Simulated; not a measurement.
# Settings and field gradients in Na₁₀SrSn₁₂

Cell: a refined structure from the COD, atoms as given.

Space group I-43m (No. 217); a = 11.2176 Å.

| site | Wyckoff | site symmetry | x | y | z |
| --- | --- | --- | --- | --- | --- |
| Na1 | 12d | -4.. | 0.2500 | 0.5000 | 0.0000 |
| Na7 | 8c | .3m | 0.3059 | 0.3059 | 0.3059 |
| Sr | 2a | -43m | 0.0000 | 0.0000 | 0.0000 |
| Sn | 24g | ..m | 0.0911 | 0.0911 | 0.2788 |

One atom of each set is listed; the run and its k-mesh use a cell of 23 atoms with edges of 9.71, 9.71, 9.71 Å.

Reference run. The numbers come from a DFT calculation (PBE, plane waves and PAW, scalar-relativistic, 420 eV cutoff, Γ-centred 4×4×4 k-points, Fermi–Dirac smearing 0.05 eV).

It gives V_zz (10²¹ V/m²) Sn -8.40 (η 0.58), Na1 0.17 (η 0.00), among others. Each of these runs changes the input as listed (caps on SCF iterations aside):

A. kpoints.mp_grid.grid: [4, 4, 4] → [6, 6, 6]; kpoints.mp_grid.shift: not typed → [0.5, 0.5, 0.5]
B. scf.occupations: {method: fermi_dirac, width: 0.05} → not typed

Q: How does each run end, and how far do the gradients move?

A: 

```
run   Sn V_zz (η)  Na1 V_zz (η)  largest change of a gradient tensor, all atoms                                                                                                          note
  A  -8.39 (0.58)   0.17 (0.00)                                            0.04                                                                                                     converged
  B             –             –                                               –  refused: `scf.occupations.method` is required: fixed only where the cell keeps a band gap throughout the run
```

Run A moves a gradient tensor by up to 0.04, on Sn (V_zz from -8.40 to -8.39). Run B holds no occupation method.

Run A changes kpoints.mp_grid.grid, kpoints.mp_grid.shift together, so the table can't tell their shares apart.

On the reference run: The largest force is 0.3 eV/Å, so the atoms aren't at the calculated equilibrium and relaxing them would move these values. Without spin–orbit coupling (the program notes it for Sn and Sr) the gradients can shift by some per cent, and by up to a factor of two, as the program warns. 
